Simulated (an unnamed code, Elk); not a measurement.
Core holes on Hg in YHg

```yaml
crystal:
  lattice:
    - [0.00000, 3.68000, 3.68000]
    - [3.68000, 0.00000, 3.68000]
    - [3.68000, 3.68000, 0.00000]
  atoms:
    - { symbol: Y, position: [0.25000, 0.25000, 0.25000] }
    - { symbol: Y, position: [0.75000, 0.75000, 0.75000] }
    - { symbol: Hg, position: [0.00000, 0.00000, 0.00000] }
    - { symbol: Hg, position: [0.50000, 0.50000, 0.50000] }
```

The cell is entry 1538589 of the Crystallography Open Database, unrelaxed.

All numbers are LDA results (scalar-relativistic) from Elk 11.2.3 (with local patches), with a Γ-centred 6×6×6 k mesh, Fermi–Dirac smearing of 0.082 eV, R·Kmax = 7, lmax = 8, sphere radii Y 2.75, Hg 2.96 bohr, no spin polarisation. Methods: all-electron APW+lo with Dirac cores.

Spin–orbit coupling is left out of the bands (the Dirac cores keep it), which matters for the heavy atoms. Elk's basis wasn't converged run by run.

Part or all of an electron is taken from a core state of atom 3 (Hg) and put into the lowest empty bands, so the cell stays neutral. The hole repeats at 5.2 Å and is shared by both spins, which makes its energy higher than that of a spin-polarised hole, most of all for deep s shells.

```json
{"hole": "0.50 in 4d5/2", "ground-state level below the Fermi level (eV)": "337.73", "ΔE per electron (eV)": "341.82", "level below the new Fermi level (eV)": "346.10", "valence charge drawn into the sphere (e)": "0.390"}
{"hole": "1.00 in 4d5/2", "ground-state level below the Fermi level (eV)": "337.73", "ΔE per electron (eV)": "346.09", "level below the new Fermi level (eV)": "?", "valence charge drawn into the sphere (e)": "0.768"}
{"hole": "1.00 in 4d3/2", "ground-state level below the Fermi level (eV)": "357.18", "ΔE per electron (eV)": "365.80", "level below the new Fermi level (eV)": "374.85", "valence charge drawn into the sphere (e)": "0.768"}
```

Problem. Fill in "level below the new Fermi level (eV)" for the row "1.00 in 4d5/2".

Solution. 354.89.

Problem. Which two entries should agree by Slater's transition-state argument, and do they?

Solution. The level at half a hole and the energy of the whole hole: 346.10 against 346.09 eV, a difference of 0.01 eV. The whole hole costs 8.4 eV more than the depth of the ground-state level.

Problem. What spin–orbit splitting do the two whole holes give?

Solution. 19.70 eV, against 19.45 eV between the ground-state levels.

Problem. What does the unnamed code give on PAW files with a hole dataset, in the same cell and mesh (cutoff 420 eV, files made under PBE, valence without spin)?

Solution. 4d 353.24 eV. For p, d and f shells these are weighted means of the spin–orbit lines, which lie above the line of higher j. 

The f density of states in the atom's sphere (states/eV, from each run's Fermi level), which dipole absorption from the hole's shell reaches:

| E (eV) | ground state | whole hole |
| --- | --- | --- |
| -1.0 | 0.002 | 0.002 |
| -0.5 | 0.004 | 0.005 |
| 0.0 | 0.018 | 0.018 |
| 0.5 | 0.019 | 0.023 |
| 1.0 | 0.037 | 0.039 |
| 1.5 | 0.032 | 0.033 |
| 2.0 | 0.021 | 0.020 |
| 2.5 | 0.015 | 0.016 |
| 3.0 | 0.022 | 0.023 |
| 3.5 | 0.014 | 0.016 |
| 4.0 | 0.007 | 0.009 |
| 4.5 | 0.011 | 0.010 |
| 5.0 | 0.006 | 0.006 |
| 5.5 | 0.005 | 0.006 |
| 6.0 | 0.007 | 0.008 |
| 6.5 | 0.008 | 0.007 |
| 7.0 | 0.009 | 0.015 |
| 7.5 | 0.020 | 0.030 |
| 8.0 | 0.032 | 0.041 |
| 8.5 | 0.039 | 0.037 |
| 9.0 | 0.025 | 0.036 |
| 9.5 | 0.040 | 0.057 |

Wall-clock times with 4 atoms in the input: unnamed code, 7 s, on one thread of Intel Xeon Platinum 8375C (Ice Lake). Time covers all that its run computed. The hosts were shared, so the times are rough. The unnamed code was a development build.
